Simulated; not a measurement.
Question: KIO3 in space group R3m (No. 160; K on 3a, I on 3a, O on 9b) is relaxed with the unnamed program at the PBEsol level (PAW). What lattice parameters of the conventional cell result?

Answer: a = 6.169 Å, c = 7.828 Å.

Question: Give the free coordinates with the occupied sites.

Answer: In one choice of origin and axes:

```
atom  site  symmetry       x       y       z
----  ----  --------  ------  ------  ------
K       3a        3m  0.0000  0.0000  0.0057
I       3a        3m  0.0000  0.0000  0.5088
O       9b        .m  0.0311  0.5155  0.0635
```

Question: Is it a metal or does it have a gap at this level?

Answer: A gap of 2.16 eV, direct.

The workflow started from a Materials Project entry (that database holds measured and hypothetical structures alike); the Crystallography Open Database files this formula in space group No. 160, but the cells were not matched. Its standing as an ambient phase is unchecked. The cell was relaxed with PBEsol under the symmetry of its start; whether a distortion lowers the energy is not shown. Scalar-relativistic: spin–orbit coupling is off unless named, which matters more the heavier the elements.

Potentials: the later of the program's two PAW sets.
